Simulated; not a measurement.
Input:

MoS₂:
Space group R3m, hexagonal axes (No. 160); a = 3.1761 Å, b = 3.1761 Å, c = 18.6721 Å, α = 90.00°, β = 90.00°, γ = 120.00°

```json
[
 {"atom": "Mo", "site": "3a", "symmetry": "3m", "x": "0.0000", "y": "0.0000", "z": "0.0000"},
 {"atom": "S", "site": "3a", "symmetry": "3m", "x": "0.0000", "y": "0.0000", "z": "0.2502"},
 {"atom": "S", "site": "3a", "symmetry": "3m", "x": "0.0000", "y": "0.0000", "z": "0.4165"}
]
```
(The calculation used a cell of 3 atoms; values per cell refer to that cell.)

This is the r²SCAN+D4-relaxed structure.

**Question.** All from DFT-r²SCAN+D4 with PAW potentials, unless another level is named. Give the Born charges (a third of the trace).

**Answer.** Mo -0.74, S +0.35 to +0.38 e.

**Question.** Give the Bader charges.

**Answer.** Mo +1.31, S -0.66 e.

Symmetry was held in the r²SCAN+D4 relaxation; of distortions, only those at the zone centre were tested. No spin polarisation was allowed.

Potentials: the later of the program's two PAW sets.
